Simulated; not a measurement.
The relaxed structure here is a generated cell of WS2: the first start was made by placing the elements on the sites of a structure type, and the end was not matched to a known phase here, so it may be hypothetical. Known forms of WS2 include space group No. 194.

The end point of a relaxation of WS₂. Space group C2/m (No. 12). The numbers are results of PBE (plane waves to 420 eV, PAW, scalar-relativistic), not measurements.

```xyz
9
Lattice="2.8252 -5.2747 0.0000 2.8252 5.2747 0.0000 -0.1866 0.0000 5.4928" Properties=species:S:1:pos:R:3 pbc="T T T"
S      3.6485    -1.7364     4.2065
S      0.8405     0.0000     3.9788
S      3.6485     1.7364     4.2065
S      4.6233     0.0000     1.5140
S      1.8153    -1.7364     1.2863
S      1.8153     1.7364     1.2863
W      2.7319    -3.3020     2.7464
W      2.8252     0.0000     0.0000
W      2.7319     3.3020     2.7464
```

For WS2, the volume per atom is 18.19 Å³. The density comes out as 7.55 g/cm³ and the band gap comes out as zero (metallic). The density of states at the Fermi level is about 0.47 states/eV/atom (0.05 eV Fermi–Dirac broadening, 10×10×9 k-mesh). The shortest distances is S–W 2.33 Å; S–S 3.09 Å; W–W 3.12 Å and the k-mesh comes out as 10×10×9.

Band energies at high-symmetry points (eV from the Fermi level; labels of this space group; no spin-orbit coupling), from −5 eV up to 3.2 eV:

| point | energies |
|---|---|
| Γ | -4.83 -3.85 -3.79 -2.90 -2.86 -2.38 -1.95 -1.46 -1.32 -0.98 -0.66 -0.56 -0.34 -0.18 0.39 0.58 1.92 1.98 2.12 2.85 |
| Y | -4.84 -4.58 -4.35 -4.32 -4.26 -3.89 -3.57 -3.57 -2.95 -2.65 -2.23 -2.21 -1.49 -1.24 -0.60 0.22 0.77 1.25 1.43 1.55 2.18 2.44 2.46 2.66 |
| M | -4.83 -4.71 -4.33 -4.09 -4.00 -3.54 -3.49 -3.06 -2.79 -2.55 -2.52 -1.93 -1.43 -0.86 -0.60 -0.57 0.17 0.52 1.45 1.51 1.95 2.13 3.02 3.03 |
| A | -4.77 -4.28 -4.24 -3.93 -3.82 -3.72 -2.17 -1.58 -1.54 -0.97 -0.60 -0.42 0.13 0.20 0.34 0.93 1.26 2.20 2.45 2.96 |
| L2 | -4.80 -4.55 -4.03 -3.63 -3.39 -3.20 -2.89 -2.70 -2.28 -2.14 -2.02 -1.38 -0.95 -0.76 -0.32 0.08 0.74 0.75 1.36 2.06 2.78 |
| V2 | -4.93 -4.64 -4.54 -4.40 -4.25 -3.98 -3.78 -3.09 -2.99 -2.90 -2.24 -1.84 -1.61 -1.36 -0.62 -0.25 0.64 0.97 1.31 1.67 2.11 2.30 2.86 3.12 |

The calculation was run without spin polarisation, so magnetic order was not tested.

It was reached from a disturbed copy of a P321 (No. 150) cell (AFLOW prototype A2B_hP9_150_ef_bd (C22, as in Fe2P)), against which it lies -0.43 eV/atom.
